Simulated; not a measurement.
**Question.** YB₂ in space group P6/mmm (No. 191; Y on 1a, B on 2d) is relaxed with r²SCAN (plane waves, PAW). What lattice parameters of the conventional cell result?

**Answer.** a = 3.301 Å, c = 3.862 Å.

**Question.** Is it a metal or does it have a gap at this level?

**Answer.** No gap at this level.

The workflow started from a Materials Project entry (that database holds measured and hypothetical structures alike); the Crystallography Open Database files this formula in space group No. 191, but the cells were not matched. Its standing as an ambient phase is unchecked. The r²SCAN relaxation kept the symmetry of its start; whether a distortion lowers the energy is not shown. The run is not spin-polarised. Scalar-relativistic: spin–orbit coupling is off unless named, which matters more the heavier the elements.

Potentials: the later of the program's two PAW sets.
